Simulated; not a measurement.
High-index dielectrics: the cost in gap

A comparison from first-principles data. Quarter-wave mirrors, gratings and waveguides shrink as index contrast grows, but a high index comes with a small gap.

The yardstick is β-Si3N4. Wavelength 2000 nm (photon energy 0.62 eV). Each row is paired with the reference in a quarter-wave stack; only crystals with a gap above the photon energy were drawn.

**Data**

Levels of theory: ε∞: PBEsol, linear response, mean over directions (which differ by under 30 %); gap: HSE06, on its own or a semilocal cell. Cells of the HSE06 gaps: the r²SCAN cell for β-Si3N4; the PBEsol cell for GaAl2N3 (Cm, mS24), ZnSnO3, Zr3N4.

Definitions used: n = √ε∞; layer = λ/4n; stop band = (4/π) arcsin(|n − n_ref|/(n + n_ref)), arcsin in radians; Moss product n⁴E_g.

| crystal | ε∞ | E_g (eV) | n | quarter wave (nm) | stop band (% of the centre frequency) | n⁴E_g (eV) |
|---|---|---|---|---|---|---|
| β-Si3N4, reference | 4.32 | 5.77 | 2.078 | 241 | 0.0 | 110 |
| GaAl2N3 (Cm, mS24) | 4.96 | 4.66 | 2.227 | 225 | 4.4 | 110 |
| ZnSnO3 (R3c) | 4.96 | 3.05 | 2.227 | 225 | 4.4 | 75 |
| Zr3N4 (I-43d) | 13.2 | 1.68 | 3.633 | 138 | 35.1 | 290 |

Runs started from generated or typed cells of the structure named: β-Si3N4 (for some of its values); ZnSnO3; Zr3N4. No claim is made that these are known or stable phases: GaAl2N3 (Cm, mS24). Spin–orbit coupling is left out unless named; it moves the gap of GaAl2N3 (Cm, mS24), ZnSnO3, Zr3N4 by under 0.05 eV.

**Worked example**

The steps for Zr3N4:

1. n = √13.2 = 3.633
2. quarter wave: 2000/(4 × 3.633) = 138 nm
3. stop-band width: 127.3 × arcsin(|3.633 − 2.078|/(3.633 + 2.078)) = 35.1 % of the centre frequency
4. Moss product: 3.633⁴ × 1.68 = 290 eV

Worked for β-Si3N4:

1. n = √4.32 = 2.078
2. quarter wave: 2000/(4 × 2.078) = 241 nm
3. Moss product: 2.078⁴ × 5.77 = 110 eV

**Result**

In order of stop-band width, highest first: Zr3N4 (35.1 ± 3.1), GaAl2N3 (Cm, mS24) (4.4 ± 3.2) ≈ ZnSnO3 (4.4 ± 3.2). The ± follows from allowances picked for this note (ε∞ 10 %, 0.25 % of the centre frequency on the figure itself), carried to first order and added in quadrature, each row's own inputs moving alone; ≈ joins neighbours closer than their two ± added in quadrature.

By the computed gaps, two-photon absorption (gap under 1.24 eV) is open in no row. The Moss product runs from 75 to 290 eV, so it is a rough rule; rows at the high end give the most index for their gap.

**Caveats**

ε∞ is the long-wavelength electronic value; dispersion raises indices towards the gap. HSE06 gaps come from coarse meshes and special points. Where several phases of a formula are at hand, those over 0.1 eV/atom above the lowest were not drawn (by r²SCAN where it compared them, else by the largest value; a layered or molecular lowest phase counts only with a dispersion term); other phases could lie lower still. Crystals of Pb, Bi, Tl or Hg, those whose gap spin–orbit coupling moves by over 0.3 eV, and those of Te, I or Sb with no such test at hand were not drawn. Rows were sampled with a lean to familiar crystals, related or not, whatever their agreement with measurement; tables with many equal figures were not kept. Limits of the draw: gap 0.2 eV or more above the photon energy; for ε, a gap over 0.5 eV at its level, values under 300, no layered crystals; no unfamiliar magnets, and cubic perovskites only if shown or known to be stable. As a rule kept out of such tables: 4f compounds, open-shell compounds run without a Hubbard term, cells found unstable in the tests at hand, cells close to a higher symmetry, and runs set to a pressure or over 12 % in volume from the crystal's fullest run.
